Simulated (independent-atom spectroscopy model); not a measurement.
# Ti₃AlC₂: neutron scattering length density

Material: Ti₃AlC₂, density 4.224 g/cm³ (from a cell in the Crystallography Open Database). Calculated from tabulated bound coherent scattering lengths (real part) and cross sections, with absorption scaled as 1/v; nuclear scattering only.

Input settings:

```yaml
task: "neutron"
elements: ["Ti", "Al", "C"]
counts: [3, 1, 2]
density: 4.224   # g/cm^3
wavelength: 1.798   # A
hydrogen: "none present"
```

Wavelength 1.798 Å.

```
Scattering length density                                : 0.867 × 10⁻⁶ Å⁻²
Critical q                                               : 0.00660 Å⁻¹
Absorption coefficient                                   : 0.242 cm⁻¹
Incoherent coefficient                                   : 0.113 cm⁻¹
N × coherent cross section (no crystal structure)        : 0.223 cm⁻¹
1/e length, absorption and incoherent                    : 28.2 mm
X-ray scattering length density at Cu Kα (rₑNΣf₁, Henke) : 33.9 × 10⁻⁶ Å⁻²
```
